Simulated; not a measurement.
A short materials screen. Relaxing one composition in several structure types shows which are competitive, which pressure would favour, and how volume and gap change with structure.

YbGe2, AlB2 type, P6/mmm serves as the reference. The reference is the lowest phase computed, which need not be the stable form in nature.

Methods, by column: energy: PBE, total energy at 0 K with the change to a 700 eV cutoff added (comparable within one formula alone); volume per atom: PBE, relaxed cell; gap: PBE; bulk modulus: PBE, equation-of-state fit.

Model phases, started by placing the elements on a structure type or from a typed cell, with no claim that they are known: YbGe2, AlB2 type, P6/mmm; YbGe2, Al2Cu type, P4/mmm; YbGe2, fluorite; YbGe2, MoSi2 or CaC2 type. The cell called Al2Cu type here is a hypothetical three-atom P4/mmm cell, not the I4/mcm structure of Al2Cu itself. The 4f shell of Yb is treated in plain PBE, without a Hubbard term, and can settle above the lowest state: YbGe2, AlB2 type, P6/mmm, YbGe2, Al2Cu type, P4/mmm, YbGe2, fluorite, YbGe2, MoSi2 or CaC2 type. No gap (0.00) means none at this level, which can close a small real gap. Spin–orbit coupling is left out unless named.

The figures follow from the printed values by these rules: ΔE = E − E_ref; ΔV = V − V_ref; temperature scale ΔE/k_B = 11.605 K/meV × ΔE.

```tsv
crystal	E (eV/atom)	V (Å³/atom)	gap (eV)	B₀ (GPa)	ΔE (meV/atom)	ΔV (Å³/atom)	ΔE/k_B (K)
YbGe2, AlB2 type, P6/mmm, reference	−7462.076	22.31	0.00	44.7	0.0	0.00	0
YbGe2, Al2Cu type, P4/mmm	−7461.969	23.46	0.00	53.9	107.0	1.15	1200
YbGe2, fluorite	−7461.763	24.67	0.00	46.2	532.1	2.36	6200
YbGe2, MoSi2 or CaC2 type	−7461.987	21.46	0.00	53.8	89.0	−0.85	1000
```

Q: A slip was made in one value of «ΔE (meV/atom)» and carried on. Locate it and redo the row.

A: The row of YbGe2, fluorite shows 532.1. From its own inputs, ΔE = 1000 × (−7461.763 − (−7462.076)) = 313.0 meV/atom. Carried on: ΔE/k_B: 11.605 × 313.0 = 3600 K. The other rows agree with the rules.

With the correction: By ΔE (lowest first): YbGe2, AlB2 type, P6/mmm (0.0 ± 5.0), YbGe2, MoSi2 or CaC2 type (89.0 ± 5.0), YbGe2, Al2Cu type, P4/mmm (107.0 ± 5.0), YbGe2, fluorite (313.0 ± 5.0). The ± follows from allowances picked for this note (energy 0.004 eV/atom, 3 meV/atom on the figure itself), carried to first order and added in quadrature, each row's own inputs moving alone; ≈ joins neighbours closer than their two ± added in quadrature.

Vibrational free energy is left out, and phases that were not computed could lie lower. Rows are a sample of the computed phases of this formula. Limits of the draw: a spread of over 30 meV/atom, none over 0.9 eV/atom above the reference, within 8 meV/atom of the lowest or within 3 meV/atom of a neighbour. As a rule kept out of such tables: cells found unstable in the tests at hand, cells close to a higher symmetry, and runs set to a pressure or over 12 % in volume from the crystal's fullest run.
